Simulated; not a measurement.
**InCl: computed property card**

InCl:
```
CELL_PARAMETERS angstrom
      2.12034    -6.27155     0.00000
      2.12034     6.27155     0.00000
      0.00000     0.00000     4.54816
ATOMIC_POSITIONS crystal
  In 0.38566 0.61434 0.75000
  In 0.61434 0.38566 0.25000
  Cl 0.83772 0.16228 0.25000
  Cl 0.16228 0.83772 0.75000
```

Space group Cmcm (No. 63); conventional cell a = 4.241 Å, b = 12.543 Å, c = 4.548 Å, α = β = γ = 90.00°.

Method: plane-wave PAW r²SCAN+D4. Geometry: relaxed at this level of theory. Other levels are named where they apply.

**Cell and energy**

| Quantity | Value |
|---|---|
| Volume per atom | 30.24 Å³ |
| Density | 4.13 g/cm³ |
| Formation energy from the elements (no fitted shifts) | -0.92 eV/atom |

**Electronic structure**

| Quantity | Value |
|---|---|
| Band gap | 1.55 eV (indirect) |
| Valence-band maximum | on the Σ0–Γ line, 7 % of the way from Σ0 (k = 0.258, 0.258, 0.000 in fractions of the reciprocal vectors) |
| Conduction-band minimum | on the Σ0–Γ line, 22 % of the way from Σ0 (k = 0.216, 0.219, 0.000 in fractions of the reciprocal vectors) (2 equivalent valleys) |
| Smallest direct gap on the standard path | 1.63 eV |
| Electron effective mass | 0.33, 0.45, 0.49 mₑ (principal values) |
| Electron effective mass with spin–orbit coupling | 0.33, 0.44, 0.48 mₑ (principal values) |
| Hole effective mass | 0.27, 0.38, 1.7 mₑ (principal values) |
| Hole effective mass with spin–orbit coupling | 0.27, 0.38, 1.7 mₑ (principal values) |
| Gap with spin–orbit coupling | 1.54 eV |

**Charges**

| Quantity | Result |
|---|---|
| Bader charges | In +0.75, Cl -0.75 e |

The workflow started from a Materials Project entry (that database holds measured and hypothetical structures alike); the Crystallography Open Database copy checked does not list it. COD files the formula under space group No. 198. Whether it is the stable phase at ambient conditions was not checked. The r²SCAN+D4 relaxation kept the symmetry of its start; its stability against distortions is not shown here. The references are the lowest solids computed at this level, not always the standard phases (solids in place of the gases). Spin–orbit coupling is left out wherever it is not named.

Potentials: the later of the program's two PAW sets.
